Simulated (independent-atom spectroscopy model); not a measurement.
# ScCoSn: ion backscattering

Material: ScCoSn, density 6.587 g/cm³ (from a DFT-relaxed cell). Simulated ion backscattering from a thin film (Rutherford cross sections with L'Ecuyer screening, mean atomic weights, no energy loss or resonances); ideal resolution, and atoms about as light as the ion give no peak.

Conditions: 1 MeV ⁴He ions, scattering angle 160°.

```tsv
energy (keV)	assignment	relative intensity	kinematic factor	cross section (b/sr)
707	Sc	17.6	0.7073	2.38
768	Co	29.3	0.7681	3.95
877	Sn	100.0	0.8773	13.5
```
